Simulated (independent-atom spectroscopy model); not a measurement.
# Ion backscattering of BaSrFeBiO₆

Material: BaSrFeBiO₆, density 6.78 g/cm³ (from a DFT-relaxed cell). Simulated ion backscattering from a thin film (Rutherford cross sections with L'Ecuyer screening, mean atomic weights, no energy loss or resonances); ideal resolution, and atoms about as light as the ion give no peak.

Conditions: 2 MeV ⁴He ions, scattering angle 170°.

| energy (keV) | assignment | relative intensity | kinematic factor | cross section (b/sr) |
| --- | --- | --- | --- | --- |
| 725 | O | 5.0 | 0.3625 | 0.0741 |
| 1504 | Fe | 9.9 | 0.7520 | 0.877 |
| 1668 | Sr | 21.1 | 0.8340 | 1.88 |
| 1781 | Ba | 45.8 | 0.8907 | 4.08 |
| 1854 | Bi | 100.0 | 0.9268 | 8.89 |
